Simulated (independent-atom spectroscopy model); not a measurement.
## X-ray reflectivity of TiN / GaN

Calculated: specular X-ray reflectivity by Parratt recursion with Névot-Croce roughness and Henke factors; no beam divergence or background; θ is the grazing angle of incidence, not 2θ. Photon energy 8047.8 eV; layers from the top.

```
layer  density (g/cm³)  thickness (nm)  roughness of its top (nm)
  TiN             5.07            2.04                       0.35
  GaN             6.15       substrate                       0.34
```

| θ (°) | log₁₀ R |
| --- | --- |
| 0.1 | -0.01 |
| 0.15 | -0.02 |
| 0.2 | -0.03 |
| 0.25 | -0.04 |
| 0.3 | -0.06 |
| 0.35 | -0.53 |
| 0.4 | -1.12 |
| 0.45 | -1.49 |
| 0.5 | -1.77 |
| 0.55 | -2.02 |
| 0.6 | -2.23 |
| 0.65 | -2.42 |
| 0.7 | -2.59 |
| 0.75 | -2.75 |
| 0.8 | -2.90 |
| 0.85 | -3.04 |
| 0.9 | -3.16 |
| 0.95 | -3.28 |
| 1 | -3.38 |
| 1.05 | -3.48 |
| 1.1 | -3.57 |
| 1.15 | -3.65 |
| 1.2 | -3.73 |
| 1.25 | -3.81 |
| 1.3 | -3.87 |
| 1.35 | -3.94 |
| 1.4 | -4.00 |
| 1.45 | -4.06 |
| 1.5 | -4.12 |
| 1.55 | -4.18 |
| 1.6 | -4.23 |
| 1.65 | -4.29 |
| 1.7 | -4.35 |
| 1.75 | -4.40 |
| 1.8 | -4.46 |
| 1.85 | -4.52 |
| 1.9 | -4.58 |
| 1.95 | -4.64 |
| 2 | -4.70 |
| 2.05 | -4.77 |

The reflectivity stays below one half from 0.35° on. Away from its ends the grid shows no minima deeper than 0.02 in log₁₀ R, and log₁₀ R is -4.8 at 2.05°.
